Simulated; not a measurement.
A: TiC (rock salt), a = b = c = 4.3329 Å, α = β = γ = 90.00°
B: hypothetical Te (diamond), a = 7.1853 Å, b = 7.1853 Å, c = 7.1853 Å, α = 90.00°, β = 90.00°, γ = 90.00°
C: MoN (rock salt), a = 4.3357 Å, b = 4.3357 Å, c = 4.3357 Å, α = 90.00°, β = 90.00°, γ = 90.00°

Scan: energy against volume (even scaling of the relaxed cell, symmetry kept). All come from one method, each on a k mesh of its own. All were relaxed with their symmetry unable to fall. MoN is run without spin polarisation. MoN was placed on the rocksalt prototype; in this space group it isn't among the measured cells at hand, so whether it has been observed is unchecked; the measured ambient cells at hand have space group No. 186. Spin-orbit coupling is left out. Te was placed on the diamond prototype; in this space group it isn't among the measured cells at hand, so it is a hypothetical phase, unless it forms under other conditions. The relaxation of TiC began in Pnma and ended in this group. TiC is run without spin polarisation.

Rank these by bulk modulus (fitted) (highest first), as PBE (plane waves to 420 eV, PAW, scalar-relativistic) gives it.

C (327 GPa), A (250 GPa), B (26.5 GPa)

(Under strain, the slope of the energy per volume gives the stress and its curvature an elastic modulus.)
